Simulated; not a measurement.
Al2ZnO4 (spinel, Fd-3m), DFT-PBEsol with PAW potentials: ε∞ = 3.48, cell volume 132.40 Å³. Infrared-active transverse modes:

| ω_TO (cm⁻¹) | oscillator strength S_xx (e²/amu) |
|---|---|
| 212.8 | 0.1051 |
| 474.3 | 1.973 |
| 531.7 | 0.6361 |
| 642.6 | 0.6504 |

Compute the static dielectric constant.

Each mode adds (4.921e7/V) S/ω²: 0.86, 3.26, 0.84, 0.59. So ε0 = 9.03.

The PBEsol relaxation kept the symmetry of its start; of distortions, only those at the zone centre were tested.

Potentials: the later of the program's two PAW sets.
